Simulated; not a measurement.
BaHfO$_{3}$:
```
BaHfO3
1.0
    4.15809     0.00000     0.00000
    0.00000     4.15809     0.00000
    0.00000     0.00000     4.15809
Ba Hf O
1 1 3
Direct
  0.00000   0.00000   0.00000
  0.50000   0.50000   0.50000
  0.00000   0.50000   0.50000
  0.50000   0.50000   0.00000
  0.50000   0.00000   0.50000
```

Relaxed with PBEsol.

Task: Decompose the optical modes at the zone centre into irreducible representations, and say which are infrared and Raman allowed.

Result: Point group m-3m: Γ_opt = 3T1u + T2u. Infrared: T1u. Raman: none.

Task: Assign frequencies (DFPT, PBEsol (plane waves, PAW); without the LO–TO term).

Result: T1u 99, T1u 183, T2u 195, T1u 523 cm⁻¹.

Space group Pm-3m (cubic perovskite). Symmetry was held in the PBEsol relaxation; of distortions, only those at the zone centre were tested. No spin polarisation was allowed. Scalar-relativistic: spin–orbit coupling is off unless named, which matters more the heavier the elements.

Potentials: the earlier of the program's two PAW sets. The files were generated under PBE; for other functionals the program regenerates the frozen cores, and for LDA and PBEsol the local potential too.
